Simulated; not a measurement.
Given:

GaN (rock salt, Fm-3m), a = b = c = 4.2170 Å, α = β = γ = 90.00°; the cell used has 2 atoms.

This is the r²SCAN-relaxed structure.

### Question
All from r²SCAN in a plane-wave PAW code, unless another level is named. Predict the Bader charges.

### Answer
Ga +1.76, N -1.76 e.

This is a known high-pressure phase of the composition, computed here at zero pressure and temperature. Symmetry was held in the r²SCAN relaxation; its stability against distortions is not shown here.

Potentials: the later of the program's two PAW sets.
